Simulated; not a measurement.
Input:

TiN:
```cif
data_NTi
_chemical_formula_sum 'Ti1 N1'
_space_group_name_H-M_alt 'P 1'
_space_group_IT_number 1
_cell_length_a 3.00293
_cell_length_b 3.00293
_cell_length_c 3.00293
_cell_angle_alpha 60.000
_cell_angle_beta 60.000
_cell_angle_gamma 60.000
loop_
_space_group_symop_operation_xyz
  'x, y, z'
loop_
_atom_site_label
_atom_site_type_symbol
_atom_site_fract_x
_atom_site_fract_y
_atom_site_fract_z
_atom_site_occupancy
Ti1 Ti 0.50000 0.50000 0.50000 1
N1 N 0.00000 0.00000 0.00000 1
```

This is the PBE-relaxed structure.

Q: All from plane-wave PAW PBE, unless another level is named. Predict the electronic character.

A: metallic (no gap).

Q: And the density of states at the Fermi level?

A: 0.42 states/eV per atom (mean over ±0.08 eV).

Q: Next, the formation energy from the elements (no fitted shifts)?

A: -1.70 eV/atom.

Space group Fm-3m (rock salt). Symmetry was held in the PBE relaxation. The run is not spin-polarised. The volume moved by -18 % from the start of the relaxation. With an odd number of electrons in the cell and no spin polarisation, the count alone makes it a metal. The references are the lowest solids computed at this level, not always the standard phases (solids in place of the gases).

Potentials: the later of the program's two PAW sets.
